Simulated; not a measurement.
Input file for the program:

Input:
```yaml
crystal:
  lattice:
    - [4.2316527648, 0.0, 0.0]
    - [-2.1158263824, 3.6647187943, 0.0]
    - [0.0, 0.0, 17.7827646225]
  atoms:
    - { symbol: Te, position: [0.0, 0.0, 0.995492652] }
    - { symbol: Sb, position: [0.3333333333, 0.6666666667, 0.0936805187] }
    - { symbol: Te, position: [0.6666666667, 0.3333333333, 0.204404367] }
    - { symbol: Sb, position: [0.0, 0.0, 0.3196026122] }
    - { symbol: Te, position: [0.3333333333, 0.6666666667, 0.4156208612] }
    - { symbol: Te, position: [0.6666666667, 0.3333333333, 0.5861362934] }
    - { symbol: Ge, position: [0.0, 0.0, 0.6642279372] }
    - { symbol: Te, position: [0.3333333333, 0.6666666667, 0.7913072282] }
    - { symbol: Ge, position: [0.6666666667, 0.3333333333, 0.8707035303] }
kpoints:
  mp_grid: { grid: [8, 8, 2] }
hamiltonian:
  xc: r2scan
  dispersion: d4
  pseudopotentials: { kind: paw }
scf:
  occupations: { method: gaussian, width: 0.01 }
relax:
  f_tol: 0.002
  max_steps: 60
  cell: { stress_tol: 0.008 }
output: { eigenvalues: true }
```

Output (shortened):

```
Pseudopotential: Te, paw, valence charge 16
Pseudopotential: Sb, paw, valence charge 15
Pseudopotential: Ge, paw, valence charge 14
Functional definition: r2SCAN
Crystal: 9 atoms, lattice volume = 275.772 Å³
Basis set: ecut = 500 eV, 7019 PW (Γ), exchange–correlation on 128×128×540 points (64 copies of the dense FFT grid, shifted against one another)
Bands: 83, of which v1, the nominal top of the filled ones, is band 69 counted from 1 (68 counted from 0)
Symmetry: 6 space group operations
Space group: P3m1 (ITA 156), of the structure as read, at distance tolerance 6.5e-5 Å
k-points: 20 of 128 (time reversal used)
SCF 1 converged in 10 iterations: F = -56580.249211 eV  dr2 = 1.56e-8
relax step   1: F+E_penalty+E_count = -56580.24921114 eV  Δ(F+E_penalty+E_count) = +0.000e0 eV  max|allowed force component| = 1.232e-2 eV/Å  Δτ_max = 0.0000 Å  P = -0.018 GPa  Ω = 275.772 Å³  (10 SCF iters, dr2 threshold 1.00e-7 eV, accepted)
Crystal: 9 atoms, lattice volume = 275.420 Å³
SCF 2 converged in 9 iterations: F = -56580.249211 eV  dr2 = 8.86e-10
relax step   2: F+E_penalty+E_count = -56580.24921085 eV  Δ(F+E_penalty+E_count) = +2.838e-7 eV  max|allowed force component| = 1.729e-2 eV/Å  Δτ_max = 0.0104 Å  P = +0.019 GPa  Ω = 275.420 Å³  energy of the carried Pulay correction = +4.259e-5 eV  (9 SCF …
Crystal: 9 atoms, lattice volume = 275.663 Å³
SCF 3 converged in 13 iterations: F = -56580.249260 eV  dr2 = 4.55e-13
relax step   3: F+E_penalty+E_count = -56580.24926038 eV  Δ(F+E_penalty+E_count) = -4.925e-5 eV  max|allowed force component| = 1.572e-3 eV/Å  Δτ_max = 0.0027 Å  P = +0.001 GPa  Ω = 275.663 Å³  energy of the carried Pulay correction = +1.314e-5 eV  (13 SCF iters, accepted)
Crystal: 9 atoms, lattice volume = 275.663 Å³
SCF 4 converged in 10 iterations: F = -56580.249248 eV  dr2 = 4.25e-14
relax step   4: F+E_penalty+E_count = -56580.24924813 eV  Δ(F+E_penalty+E_count) = +1.225e-5 eV  max|allowed force component| = 1.572e-3 eV/Å  Δτ_max = 0.0000 Å  P = +0.001 GPa  Ω = 275.663 Å³  stress off target by 3.34e-3 GPa  SCF on the basis re-selected at …
SCF converged after 10 iterations
Free energy (F): -56580.249248 eV
Harris-Foulkes:  -56580.249248 eV  (|F-HF|=1.46e-11)
Internal energy: -56580.249248 eV  (E = F + TS)
E sigma→0 (E₀):  -56580.249248 eV
Fermi energy:    9.205065 eV
--- Per-component energies (eV) ---
  E_band       = -2060.058356
  E_kinetic    = 1528.856619
  E_local      = -14715.034441  (includes V_loc(G=0)·N_el)
  E_nonlocal   = 2.931516
  E_hartree    = 7781.120180
  E_xc         = -966.517385
  E_vxc        = -896.722307  (∫ρ·V_xc dr)
  E_paw        = -36691.488196  (= ΣΔE_a)
  E_vpaw       = -3598.010535  (= ΣTr[D̂ρ^β])
  E_aug_tail   = -0.000157  (compensation charges beyond the density's cutoff)
  E_vtau       = 55.680583  (kinetic-family band-sum trace: ∫τ·v_τ [+ j·A + Jᵃ·Aᵃ] dr)
  E_ewald      = -13518.968472
  E_disp       = -1.413731  (pairwise vdW)
  E_core_change = 0.264820  (= ΣΔE_core)
  E_smearing   =  0.000000  (= −TS)
  E_closure    = 0.000000  (closes the sum)
  Σ components = -56580.249248   (vs F -56580.249248, Δ=0.00e0)
--- Forces (eV/Å), atoms counted from 1 ---
  atom   1  Te     0.00000000     0.00000000    -0.00054288
  atom   2  Sb     0.00000000     0.00000000     0.00024541
  atom   3  Te     0.00000000     0.00000000    -0.00069233
  atom   4  Sb     0.00000000     0.00000000     0.00023628
  atom   5  Te     0.00000000     0.00000000     0.00157207
  atom   6  Te     0.00000000     0.00000000     0.00081496
  atom   7  Ge     0.00000000     0.00000000    -0.00142994
  atom   8  Te     0.00000000     0.00000000     0.00116797
  atom   9  Ge     0.00000000     0.00000000    -0.00137193
  max |Σ_I F_I| component: 4.08e-7 eV/Å
--- Stress (GPa, compression-positive) ---
       -0.000703       0.000000       0.000000
        0.000000      -0.000703       0.000000
        0.000000       0.000000       0.003341
  P = ⅓ Tr σ = 0.0006 GPa (0.006 kbar)
--- Band table (eV; the first three rows and the last of 20) ---
  k-point 0: bands = ["-29.1825", "-29.1825", "-29.1787", "-29.1787", "-29.1763", "-29.1739", "-29.1739", "-29.1723", "-29.1723", "-29.1703", "-28.9809", "-28.9809", "-28.9639", "-28.9537", "-28.9537", "-28.9514", "-28.9514", "-28.9404", "-28.9140", …
  k-point 1: bands = ["-29.1825", "-29.1825", "-29.1787", "-29.1787", "-29.1763", "-29.1739", "-29.1739", "-29.1723", "-29.1723", "-29.1703", "-28.9809", "-28.9809", "-28.9639", "-28.9537", "-28.9537", "-28.9514", "-28.9514", "-28.9404", "-28.9140", …
  k-point 2: bands = ["-29.1824", "-29.1822", "-29.1788", "-29.1786", "-29.1761", "-29.1739", "-29.1738", "-29.1723", "-29.1720", "-29.1701", "-28.9809", "-28.9806", "-28.9638", "-28.9538", "-28.9537", "-28.9515", "-28.9514", "-28.9402", "-28.9140", …
  k-point 19: bands = ["-29.1817", "-29.1811", "-29.1790", "-29.1788", "-29.1750", "-29.1742", "-29.1738", "-29.1715", "-29.1709", "-29.1690", "-28.9800", "-28.9792", "-28.9627", "-28.9543", "-28.9541", "-28.9520", "-28.9518", "-28.9391", "-28.9131", …
--- Relaxed structure (3 steps of the walk, 2 accepted, 1 SCFs on fresh bases) ---
  F+E_penalty+E_count = -56580.24924813 eV   max|allowed force component| = 1.572e-3 eV/Å   (the final SCF, on the basis selected at the relaxed cell)
  cell:  # Å, volume = 275.6633 Å³
    - [4.230677824399078, 0.0, 0.0]
    - [-2.115338912199539, 3.663874471157082, 0.0]
    - [-3.721953564402697e-19, 0.0, 17.783958339057488]
  atoms:
    - { symbol: Te, position: [0.0, 0.0, 0.9955833486755593] }
    - { symbol: Sb, position: [0.33333333333333337, 0.6666666666666667, 0.09379202626966558] }
    - { symbol: Te, position: [0.6666666666666667, 0.33333333333333337, 0.20440682848344338] }
    - { symbol: Sb, position: [0.0, 0.0, 0.31967172447277314] }
    - { symbol: Te, position: [0.33333333333333337, 0.6666666666666667, 0.415595775721732] }
    - { symbol: Te, position: [0.6666666666666667, 0.33333333333333337, 0.5859871181729231] }
    - { symbol: Ge, position: [0.0, 0.0, 0.664178730323437] }
    - { symbol: Te, position: [0.33333333333333337, 0.6666666666666667, 0.7912491079494196] }
    - { symbol: Ge, position: [0.6666666666666667, 0.33333333333333337, 0.8707113401310467] }
```

Cost: about 6 core-minutes (a rough figure) on shared cores.

The start of the workflow was typed in or built on a structure type; neither database checked (COD, Materials Project) lists it. It is not the phase usual at ambient conditions (space group No. 164). The r²SCAN+D4 relaxation kept the symmetry of its start; whether a distortion lowers the energy is not shown. Spin–orbit coupling is left out wherever it is not named.

Potentials: the later of the program's two PAW sets.

The program is a plane-wave DFT code.
